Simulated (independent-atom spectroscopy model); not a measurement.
Calculated: specular X-ray reflectivity by Parratt recursion with Névot-Croce roughness and Henke factors; no beam divergence or background; θ is the grazing angle of incidence, not 2θ. Photon energy 8047.8 eV (λ = 1.5406 Å).

Question: A film of WO₃ lies on Al₂O₃ (density 3.95 g/cm³, roughness 0.7 nm). What thickness, density and surface roughness give this curve?

```tsv
θ (°)	log₁₀ R
0.1	-0.02
0.15	-0.03
0.2	-0.04
0.25	-0.06
0.3	-0.22
0.35	-0.48
0.4	-0.82
0.45	-1.26
0.5	-1.79
0.55	-2.23
0.6	-2.31
0.65	-2.28
0.7	-2.32
0.75	-2.45
0.8	-2.67
0.85	-2.97
0.9	-3.30
0.95	-3.49
1	-3.47
1.05	-3.42
1.1	-3.44
1.15	-3.53
1.2	-3.70
1.25	-3.95
1.3	-4.23
1.35	-4.43
1.4	-4.46
1.45	-4.41
1.5	-4.40
1.55	-4.46
1.6	-4.60
1.65	-4.80
1.7	-5.05
1.75	-5.28
1.8	-5.38
1.85	-5.37
1.9	-5.36
1.95	-5.39
2	-5.49
2.05	-5.66
2.1	-5.88
2.15	-6.12
2.2	-6.29
2.25	-6.34
2.3	-6.35
2.35	-6.37
2.4	-6.45
2.45	-6.59
2.5	-6.78
2.55	-7.00
2.6	-7.20
2.65	-7.33
2.7	-7.38
2.75	-7.42
2.8	-7.48
2.85	-7.60
2.9	-7.76
2.95	-7.96
3	-8.17
3.05	-8.35
```

Answer: The curve was made with thickness 10.2 nm, density 6.8 g/cm³ and roughness 0.63 nm. In a fit the fringe spacing fixes the thickness, the fringe contrast, and the critical angle where the film's is the higher one, the density, and the decay at high angle the roughness. Three successive clear minima on this grid, from 0.95° to 1.8°, give λ/(2Δsin θ) ≈ 10 nm without a refraction correction.
